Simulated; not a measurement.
Given:

Mn$_{3}$GaN:
```
Mn3GaN
1.0
    3.72251     0.00000     0.00000
    0.00000     3.72251     0.00000
    0.00000     0.00000     3.72251
Ga Mn N
1 3 1
Direct
  0.00000   0.00000   0.00000
  0.00000   0.50000   0.50000
  0.50000   0.00000   0.50000
  0.50000   0.50000   0.00000
  0.50000   0.50000   0.50000
```
The run is spin-polarised; directions of the spins, atom by atom: 0 ↑ ↑ ↑ 0.

This is the PBEsol-relaxed structure.

Question: All from plane-wave PAW PBEsol, unless another level is named. Predict the electronic character.

Answer: metallic (no gap).

Question: And the formation energy from the elements (no fitted shifts)?

Answer: -0.37 eV/atom.

Question: What about the density of states at the Fermi level?

Answer: 0.71 states/eV per atom (mean over ±0.08 eV).

Space group Pm-3m (anti-perovskite). The workflow started from an entry of the Crystallography Open Database (COD). Whether it is the stable phase at ambient conditions was not checked. Symmetry was held in the PBEsol relaxation; its stability against distortions is not shown here. Spin order of the final state: ferromagnetic, chosen from 4 collinear starts compared on coarse meshes (ties went to the first, and starts can fall back to one state), not a proven ground state. No Hubbard U is applied. The references are the lowest solids computed at this level, not always the standard phases (solids in place of the gases). Scalar-relativistic: spin–orbit coupling is off unless named, which matters more the heavier the elements.

Potentials: the later of the program's two PAW sets.
